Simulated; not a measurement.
Each is relaxed and computed with an electronic-structure code at the r²SCAN level (PAW). Which is the only metal?
A) CsSnI3, P4/mbm (Cs on 2d, Sn on 2b, I on 4h, I on 2a)
B) SnSe2, CdI2 type
C) YSnGe, Cmcm (Y on 4c, Sn on 4c, Ge on 4c)
D) CsGeI3, R3m (Cs on 3a, Ge on 3a, I on 9b)

C, YSnGe, Cmcm (Y on 4c, Sn on 4c, Ge on 4c). YSnGe: metal; CsSnI3: gap 0.61 eV (direct); SnSe2: gap 0.99 eV (indirect); CsGeI3: gap 1.10 eV (direct). Not the usual ambient phase: CsSnI3, P4/mbm (Cs on 2d, Sn on 2b, I on 4h, I on 2a). Standing as an ambient phase not checked: YSnGe, Cmcm (Y on 4c, Sn on 4c, Ge on 4c); CsGeI3, R3m (Cs on 3a, Ge on 3a, I on 9b). Weakly bound layers, chains or molecules computed without a dispersion correction, so cells and soft constants are ill determined: SnSe2, CdI2 type. All cells were relaxed under the symmetry of their starts (and spin orders); stability against distortions was not tested throughout. Rows with no word on spin ran without spin polarisation. Spin–orbit coupling is left out wherever it is not named.

Potentials: the later of the program's two PAW sets.
